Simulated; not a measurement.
LaN (rock salt)

```
CELL_PARAMETERS angstrom
      0.00000     2.65522     2.65522
      2.65522     0.00000     2.65522
      2.65522     2.65522     0.00000
ATOMIC_POSITIONS crystal
  La 0.50000 0.50000 0.50000
  N  0.00000 0.00000 0.00000
```

The slice is a {110} plane (indices of the conventional cell) through the point (0.500, 0.500, 0.500) (fractional), spanned by u = [100] and v = [1 -1 -1] in vectors of this cell: u (3.76 Å) and v (5.31 Å, at 90° to u). It covers one period; positions are fractions (u, v).

Computed with PBE (plane waves to 420 eV, PAW, scalar-relativistic). k mesh 15×15×15. These are valence fields of a PAW run, semicore shells included where kept as valence: close to a nucleus they are smooth pseudo fields. At this level the bands of LaN touch or barely overlap. LaN is run without spin polarisation. LaN was relaxed with its symmetry unable to fall. The relaxation of LaN began in P3_121 and ended in this group.

Three fields on this plane, each scaled to ten steps between its own extremes (0 low, 9 high; the total valence density on a logarithmic scale, the potential cut 8 eV below its top; x marks points blanked near nuclei; v = 0 in the bottom row):

Map A
```
|xxxxxxx7532112357xxxxxx|
|xxxxxx975321123579xxxxx|
|xxxxxx864211112468xxxxx|
|xxxxx97532111123579xxxx|
|xxxx9754210000124579xxx|
|x9987542100000012457899|
|88765432100000012345678|
|66654321100000011234566|
|66654322100000012234566|
|x7765432110000112345677|
|xxxx6543210000123456xxx|
|xxxxx65432111123456xxxx|
|xxxxxx643211112346xxxxx|
|xxxxxx754221122457xxxxx|
|xxxxxxx5432112345xxxxxx|
|xxxxxxx5432112345xxxxxx|
|xxxxxxx5432112345xxxxxx|
|xxxxxx754221122457xxxxx|
|xxxxxx643211112346xxxxx|
|xxxxx65432111123456xxxx|
|xxxx6543210000123456xxx|
|x7765432110000112345677|
|66654322100000012234566|
|66654321100000011234566|
|88765432100000012345678|
|x9987542100000012457899|
|xxxx9754210000124579xxx|
|xxxxx97532111123579xxxx|
|xxxxxx864211112468xxxxx|
|xxxxxx975321123579xxxxx|
|xxxxxxx7532112357xxxxxx|
|xxxxxxx8532112358xxxxxx|
```

Map B
```
|xxxxxxx7200000027xxxxxx|
|xxxxxx962000000269xxxxx|
|xxxxxx841000000148xxxxx|
|xxxxx96200000000269xxxx|
|xxxx9731000000001379xxx|
|x9875310000000000135789|
|54432100000000000012344|
|11111000000000000001111|
|22222111000000001112222|
|x6655432100000012345566|
|xxxx8764210000124678xxx|
|xxxxx97531000013579xxxx|
|xxxxxx863100001368xxxxx|
|xxxxxx974100001479xxxxx|
|xxxxxxx7410000147xxxxxx|
|xxxxxxx7410000147xxxxxx|
|xxxxxxx7410000147xxxxxx|
|xxxxxx974100001479xxxxx|
|xxxxxx863100001368xxxxx|
|xxxxx97531000013579xxxx|
|xxxx8764210000124678xxx|
|x6655432100000012345566|
|22222111000000001112222|
|11111000000000000001111|
|54432100000000000012344|
|x9875310000000000135789|
|xxxx9731000000001379xxx|
|xxxxx96200000000269xxxx|
|xxxxxx841000000148xxxxx|
|xxxxxx962000000269xxxxx|
|xxxxxxx7200000027xxxxxx|
|xxxxxxx7200000027xxxxxx|
```

Map C
```
|xxxxxxx0036666300xxxxxx|
|xxxxxx001467764100xxxxx|
|xxxxxx002467764200xxxxx|
|xxxxx00035677653000xxxx|
|xxxx0002467777642000xxx|
|x0000024567887654200000|
|00001345677887765431000|
|22334567778888777654332|
|56667788888888888877666|
|x7788998888888888998877|
|xxxx9999888778889999xxx|
|xxxxx99998777789999xxxx|
|xxxxxx999877778999xxxxx|
|xxxxxx999877778999xxxxx|
|xxxxxxx9887777889xxxxxx|
|xxxxxxx9887777889xxxxxx|
|xxxxxxx9887777889xxxxxx|
|xxxxxx999877778999xxxxx|
|xxxxxx999877778999xxxxx|
|xxxxx99998777789999xxxx|
|xxxx9999888778889999xxx|
|x7788998888888888998877|
|56667788888888888877666|
|22334567778888777654332|
|00001345677887765431000|
|x0000024567887654200000|
|xxxx0002467777642000xxx|
|xxxxx00035677653000xxxx|
|xxxxxx002467764200xxxxx|
|xxxxxx001467764100xxxxx|
|xxxxxxx0036666300xxxxxx|
|xxxxxxx0035665300xxxxxx|
```

Task: Assign the maps to these fields: electron localisation function (ELF); valence electron density; electrostatic potential energy of an electron, from the cell's mean.

Result: A is the valence electron density; B is the electron localisation function (ELF); C is the electrostatic potential energy of an electron, from the cell's mean.
